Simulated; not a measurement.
One crystal and one scan (trigonal deformation path) at two levels, PBEsol (plane waves to 420 eV, PAW, scalar-relativistic) and PBE (plane waves to 420 eV, PAW, scalar-relativistic), each from its own relaxed cell and on its own mesh. The cell shown is that of PBEsol.

PbSe (rock salt)

```
PbSe
1.0
    0.00000     3.05080     3.05080
    3.05080     0.00000     3.05080
    3.05080     3.05080     0.00000
Se Pb
1 1
Cartesian
  0.00000   0.00000   0.00000
  3.05080   3.05080   3.05080
```

The cubic crystal is stretched along [111] and shrunk across it; the ratio is the stretch along the axis over the stretch across it, 1 for the crystal above. The volume and, as far as symmetry lets them, the atoms relax at each ratio.

Energies are extrapolated to zero smearing. PbSe was relaxed with its symmetry unable to fall. Spin-orbit coupling is left out, though Pb is heavy. Meshes differ from point to point; differences under 0.01 eV/atom mean nothing. Percentages come from the unrounded values. Both scans cover ratio from 0.440 to 1.240.

Results of PBEsol:

| Item | Value |
|---|---|
| Lattice constant a (Å) | 6.102 |
| Band gap of the relaxed cell, no spin-orbit coupling (eV) | 0.17 |
| Energy at ratio 1/2 relative to ratio 1 (eV/atom) | 0.21 |
| Starting structure (ratio 1) on this path | an energy minimum |
| Structure at ratio 1/2 | CsCl type, Pm-3m (No. 221) |

Estimate the PBE values.


```json
[
 {"quantity": "Lattice constant a (Å)", "PBE": "6.218", "PBEsol − PBE": "-0.116 (-1.9 %)"},
 {"quantity": "Band gap of the relaxed cell, no spin-orbit coupling (eV)", "PBE": "0.43", "PBEsol − PBE": "-0.26 (-62 %)"},
 {"quantity": "Energy at ratio 1/2 relative to ratio 1 (eV/atom)", "PBE": "0.24", "PBEsol − PBE": "-0.03 (-13 %)"}
]
```

PBEsol gives the lower value for: lattice constant a; band gap of the relaxed cell, no spin-orbit coupling; energy at ratio 1/2 relative to ratio 1. Both give the same starting structure (ratio 1) on this path: an energy minimum. Neither level is exact: the differences show how much the result hangs on the functional.

(A scan under strain: stresses follow from slopes of the energy per volume, elastic moduli from its curvatures.)
